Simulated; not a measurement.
# Data sheet: ZrPbO3 (DFT)

ZrPbO3:
```cif
data_O18Pb6Zr6
_chemical_formula_sum 'Pb6 Zr6 O18'
_space_group_name_H-M_alt 'R3c :H'
_space_group_IT_number 161
_space_group_name_Hall 'R 3 -2"c'
_cell_length_a 5.91174
_cell_length_b 5.91174
_cell_length_c 14.69925
_cell_angle_alpha 90.000
_cell_angle_beta 90.000
_cell_angle_gamma 120.000
loop_
_atom_site_label
_atom_site_type_symbol
_atom_site_symmetry_multiplicity
_atom_site_Wyckoff_symbol
_atom_site_fract_x
_atom_site_fract_y
_atom_site_fract_z
_atom_site_occupancy
Pb1 Pb 6 a 0.00000 0.00000 0.28777 1
Zr1 Zr 6 a 0.00000 0.00000 0.01495 1
O1 O 18 b 0.13212 0.34719 0.08252 1
```
(The calculation used a cell of 10 atoms; values per cell refer to that cell.)

Space group R3c (No. 161); conventional cell a = b = 5.9117 Å, c = 14.6992 Å, α = β = 90.00°, γ = 120.00°.

Method: DFT-PBE with PAW potentials. Geometry: relaxed at this level of theory. Other levels are named where they apply.

**Cell and energy**

```json
{
  "volume_per_atom": "14.83 Å³",
  "density": "7.76 g/cm³",
  "Formation energy from the elements (no fitted shifts)": "-2.45 eV/atom"
}
```

**Electronic structure**

```json
{
 "band_gap": "3.07 eV (direct)",
 "valence_band_maximum": "at F",
 "conduction_band_minimum": "at F (3 equivalent valleys)",
 "electron_effective_mass": "0.28, 0.48, 0.53 mₑ (principal values)",
 "hole_effective_mass": "0.51, 1.9, 4.2 mₑ (principal values)",
 "Gap with spin–orbit coupling": "2.78 eV"
}
```

The start of the workflow was typed in or built on a structure type; neither database checked (COD, Materials Project) lists it. COD files the formula under space group No. 38, 55. Whether it is the stable phase at ambient conditions was not checked. The cell was relaxed with PBE under the symmetry of its start; its stability against distortions is not shown here. No spin polarisation was allowed. The references are the lowest solids computed at this level, not always the standard phases (solids in place of the gases). Spin–orbit coupling is left out wherever it is not named.

Potentials: the earlier of the program's two PAW sets.
